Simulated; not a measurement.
A geometry of ZrO2 away from equilibrium: step 3 of the relaxation of a generated cell, ZrO2 built in the cotunnite structure type. Computed with PBEsol (plane waves to 420 eV, PAW, scalar-relativistic). Γ-centred k-mesh 4×6×3 on the run's cell (coarser than for final values), Fermi–Dirac smearing 0.05 eV. The plane waves were selected for a different cell earlier on the path.

```
CELL_PARAMETERS angstrom
      5.56067     0.00000     0.00000
      0.00000     3.34010     0.00000
      0.00000     0.00000     6.54859
ATOMIC_POSITIONS crystal
  Zr 0.74583 0.25000 0.60396
  Zr 0.24583 0.25000 0.89604
  Zr 0.25417 0.75000 0.39604
  Zr 0.75417 0.75000 0.10396
  O  0.63640 0.25000 0.92128
  O  0.13640 0.25000 0.57872
  O  0.36360 0.75000 0.07872
  O  0.86360 0.75000 0.42128
  O  0.51678 0.25000 0.34225
  O  0.01678 0.25000 0.15775
  O  0.48322 0.75000 0.65775
  O  0.98322 0.75000 0.84225
```

### Question
What forces act on the atoms (eV/Å)?

### Answer
| atom | Fx | Fy | Fz |
|---|---|---|---|
| Zr1 | 0.42 | 0.00 | 0.21 |
| Zr2 | 0.42 | 0.00 | -0.21 |
| Zr3 | -0.42 | 0.00 | -0.21 |
| Zr4 | -0.42 | 0.00 | 0.21 |
| O5 | 0.17 | 0.00 | -0.07 |
| O6 | 0.17 | 0.00 | 0.07 |
| O7 | -0.17 | 0.00 | 0.07 |
| O8 | -0.17 | 0.00 | -0.07 |
| O9 | 0.07 | 0.00 | 0.05 |
| O10 | 0.07 | 0.00 | -0.05 |
| O11 | -0.07 | 0.00 | -0.05 |
| O12 | -0.07 | 0.00 | 0.05 |

The path ends in Pnma (No. 62) (AFLOW prototype A2B_oP12_62_2c_c (C23, as in PbCl2)). No spin polarisation in the result.

The run could not lose the symmetry of its start.

The first start was generated by placing the elements on the sites of a structure type. Materials Project lists a structure of ZrO2 in the same space group, Pnma (No. 62); the sites were not compared with it, nor with measured phases. Known forms of ZrO2 include space group No. 14, 137, 225.
